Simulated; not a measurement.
MgTe:
```cif
data_Mg2Te2
_chemical_formula_sum 'Mg2 Te2'
_space_group_name_H-M_alt 'P63/mmc'
_space_group_IT_number 194
_space_group_name_Hall '-P 6c 2c'
_cell_length_a 4.17903
_cell_length_b 4.17903
_cell_length_c 6.81447
_cell_angle_alpha 90.000
_cell_angle_beta 90.000
_cell_angle_gamma 120.000
loop_
_atom_site_label
_atom_site_type_symbol
_atom_site_symmetry_multiplicity
_atom_site_Wyckoff_symbol
_atom_site_fract_x
_atom_site_fract_y
_atom_site_fract_z
_atom_site_occupancy
Mg1 Mg 2 a 0.00000 0.00000 0.00000 1
Te1 Te 2 c 0.33333 0.66667 0.25000 1
```

Relaxed with PBEsol.

**Question.** Which orbitals make up the states near the band edges in PBEsol in a plane-wave PAW code?

**Answer.** Top 1 eV of the valence band: Te 5p 95 %. Bottom 1 eV of the conduction band: Mg 3s 77 %, Te 5p 12 %, outside the projected shells 10 %. Projections are on Löwdin-orthogonalised atomic valence shells; empty p or d shells of many metals are not among them.

**Question.** Tabulate the density of states.

**Answer.** States/eV per cell of 4 atoms, in 0.25 eV bins, energy from the valence-band maximum.

| E (eV) | total | Te 5p | Mg 3s | Te 5s |
|---|---|---|---|---|
| -7.85 | 0.00 | 0.00 | 0.00 | 0.00 |
| -7.60 | 0.00 | 0.00 | 0.00 | 0.00 |
| -7.35 | 0.00 | 0.00 | 0.00 | 0.00 |
| -7.10 | 0.00 | 0.00 | 0.00 | 0.00 |
| -6.85 | 0.00 | 0.00 | 0.00 | 0.00 |
| -6.60 | 0.00 | 0.00 | 0.00 | 0.00 |
| -6.35 | 0.00 | 0.00 | 0.00 | 0.00 |
| -6.10 | 0.00 | 0.00 | 0.00 | 0.00 |
| -5.85 | 0.00 | 0.00 | 0.00 | 0.00 |
| -5.60 | 0.00 | 0.00 | 0.00 | 0.00 |
| -5.35 | 0.00 | 0.00 | 0.00 | 0.00 |
| -5.10 | 0.00 | 0.00 | 0.00 | 0.00 |
| -4.85 | 0.29 | 0.21 | 0.08 | 0.01 |
| -4.60 | 2.53 | 1.77 | 0.67 | 0.06 |
| -4.35 | 2.66 | 1.95 | 0.60 | 0.08 |
| -4.10 | 3.14 | 2.38 | 0.60 | 0.12 |
| -3.85 | 2.17 | 1.70 | 0.34 | 0.10 |
| -3.60 | 2.31 | 1.85 | 0.31 | 0.11 |
| -3.35 | 1.26 | 1.01 | 0.15 | 0.08 |
| -3.10 | 2.11 | 1.83 | 0.15 | 0.07 |
| -2.85 | 2.56 | 2.28 | 0.13 | 0.06 |
| -2.60 | 2.12 | 1.88 | 0.10 | 0.05 |
| -2.35 | 2.11 | 1.90 | 0.08 | 0.04 |
| -2.10 | 2.46 | 2.24 | 0.07 | 0.04 |
| -1.85 | 3.06 | 2.80 | 0.09 | 0.03 |
| -1.60 | 3.21 | 2.93 | 0.10 | 0.03 |
| -1.35 | 3.16 | 2.91 | 0.08 | 0.02 |
| -1.10 | 3.87 | 3.62 | 0.08 | 0.02 |
| -0.85 | 4.45 | 4.23 | 0.06 | 0.01 |
| -0.60 | 2.66 | 2.55 | 0.02 | 0.01 |
| -0.35 | 1.49 | 1.44 | 0.00 | 0.00 |
| -0.10 | 0.38 | 0.37 | 0.00 | 0.00 |
| 0.15 | 0.00 | 0.00 | 0.00 | 0.00 |
| 0.40 | 0.00 | 0.00 | 0.00 | 0.00 |
| 0.65 | 0.00 | 0.00 | 0.00 | 0.00 |
| 0.90 | 0.01 | 0.00 | 0.01 | 0.00 |
| 1.15 | 0.11 | 0.01 | 0.09 | 0.00 |
| 1.40 | 0.20 | 0.02 | 0.16 | 0.00 |
| 1.65 | 0.38 | 0.05 | 0.28 | 0.00 |
| 1.90 | 1.07 | 0.18 | 0.73 | 0.01 |
| 2.15 | 1.40 | 0.25 | 0.86 | 0.03 |
| 2.40 | 1.37 | 0.24 | 0.74 | 0.04 |
| 2.65 | 1.78 | 0.32 | 0.81 | 0.06 |
| 2.90 | 1.92 | 0.35 | 0.79 | 0.08 |
| 3.15 | 2.59 | 0.47 | 0.96 | 0.16 |
| 3.40 | 2.21 | 0.37 | 0.69 | 0.09 |
| 3.65 | 2.04 | 0.25 | 0.46 | 0.05 |
| 3.90 | 2.69 | 0.18 | 0.30 | 0.03 |
| 4.15 | 2.52 | 0.15 | 0.23 | 0.03 |
| 4.40 | 2.49 | 0.17 | 0.22 | 0.02 |
| 4.65 | 3.86 | 0.22 | 0.26 | 0.02 |
| 4.90 | 3.83 | 0.23 | 0.26 | 0.03 |
| 5.15 | 2.04 | 0.11 | 0.13 | 0.01 |
| 5.40 | 3.22 | 0.14 | 0.15 | 0.01 |
| 5.65 | 3.56 | 0.16 | 0.17 | 0.02 |

Space group P6_3/mmc (NiAs type). The workflow started from a Materials Project entry (that database holds measured and hypothetical structures alike); the Crystallography Open Database copy checked does not list it. COD files the formula under space group No. 186. Its standing as an ambient phase is unchecked. The cell was relaxed with PBEsol under the symmetry of its start; whether a distortion lowers the energy is not shown. Scalar-relativistic: spin–orbit coupling is off unless named, which matters more the heavier the elements.

Potentials: the later of the program's two PAW sets.
